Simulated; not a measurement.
## CmGe (CrB-type structure)

The computed numbers are results of PBE, scalar-relativistic (collinear spin) in a plane-wave PAW code at 420 eV, 8×8×8 k-mesh, Gaussian smearing of 0.05 eV; PAW files: the program's generated set soft_2.

```cif
data_structure
_symmetry_space_group_name_H-M 'P 1'
_symmetry_Int_Tables_number 1
_cell_length_a 5.8871
_cell_length_b 5.8871
_cell_length_c 4.0426
_cell_angle_alpha 90.000
_cell_angle_beta 90.000
_cell_angle_gamma 136.481
_cell_volume 96.48
loop_
_atom_site_label
_atom_site_type_symbol
_atom_site_fract_x
_atom_site_fract_y
_atom_site_fract_z
_atom_site_occupancy
Cm1 Cm 0.86121 0.13879 0.25000 1
Cm2 Cm 0.13879 0.86121 0.75000 1
Ge1 Ge 0.58224 0.41776 0.25000 1
Ge2 Ge 0.41776 0.58224 0.75000 1
```

This is a trial structure made by placing the elements on a prototype's sites, so it needn't be the stable form.

The geometry is fixed. Moments are started on Cm in several ways. Signs follow the order of those atoms. q is the propagation vector of an order in a doubled cell, in units of this cell's reciprocal vectors; doubled cells take an equivalent mesh or are counted from a ferromagnetic run in the same cell, unless said otherwise. Energies count from the first row, the state in which the cell was relaxed.

The starts:
- ferromagnetic
- no spin polarisation
- antiferromagnetic in the cell, signs +-
- antiparallel, q = (0, 0, 1/2), signs ++--
- antiparallel, q = (0, 1/2, 0), signs ++--

Task: Which start ends lowest?

Result: Lowest: antiparallel, q = (0, 0, 1/2), signs ++--.

```json
{"start": "ferromagnetic", "largest typed moment (μB)": "7.48", "ΔE (meV/atom)": "0.0", "gap on the mesh (eV)": "metal", "P (GPa)": "-0.1", "final spin moments (μB)": "Cm 6.80"}
{"start": "no spin polarisation", "largest typed moment (μB)": "0.00", "ΔE (meV/atom)": "2421.5", "gap on the mesh (eV)": "metal", "P (GPa)": "-7.3", "final spin moments (μB)": "none"}
{"start": "antiferromagnetic in the cell, signs +-", "largest typed moment (μB)": "7.00", "ΔE (meV/atom)": "14.5", "gap on the mesh (eV)": "metal", "P (GPa)": "0.0", "final spin moments (μB)": "Cm 6.75, -6.75"}
{"start": "antiparallel, q = (0, 0, 1/2), signs ++--", "largest typed moment (μB)": "7.00", "ΔE (meV/atom)": "-2.0", "gap on the mesh (eV)": "metal", "P (GPa)": "-0.2", "final spin moments (μB)": "Cm 6.79, -6.79"}
{"start": "antiparallel, q = (0, 1/2, 0), signs ++--", "largest typed moment (μB)": "7.00", "ΔE (meV/atom)": "9.4", "gap on the mesh (eV)": "metal", "P (GPa)": "-0.1", "final spin moments (μB)": "Cm 6.75, -6.75"}
```

1 further start is left out (unconverged or without a whole record).

The next distinct energy lies only 2.0 meV/atom above the lowest at one geometry; relaxing each state, or a finer mesh, could change the order.

The program warned that a state may lie lower still than the lowest row, perhaps of another order.

The program noted a lower state or an instability beside: antiferromagnetic in the cell, signs +-; antiparallel, q = (0, 1/2, 0), signs ++--. The lower rows of the table may be what it saw.

The atoms aren't at rest in: antiferromagnetic in the cell, signs +- (forces up to 0.09 eV/Å); antiparallel, q = (0, 0, 1/2), signs ++-- (forces up to 0.10 eV/Å); antiparallel, q = (0, 1/2, 0), signs ++-- (forces up to 0.10 eV/Å), so relaxing would lower these rows.

The row without spin polarisation prices the pairing of the open shell's electrons, not a magnetic ordering energy.

Only orders that fit these small cells were tried, so the real crystal's order may be another.

Without a U the 5f levels of Cm lie too near the Fermi level, so their share of the states there, and what hangs on it, is overstated. No spin–orbit coupling, a notable omission for heavy elements. Site moments are of spin, integrated over atomic spheres.

A lower state of the open shells can't be excluded.

Time and hardware: 7 of the runs behind this (inputs of 4 to 8 atoms) took 17 s to 2.3 min of wall time each (median 71 s), on 2 threads (processor not recorded). Of these: PBE single point (5 runs, 4 to 8 atoms), 17 s to 2.3 min each; PBE fixed-volume relaxation (4 atoms), 71 s. Each time covers all that its run computed. The program was a development build.
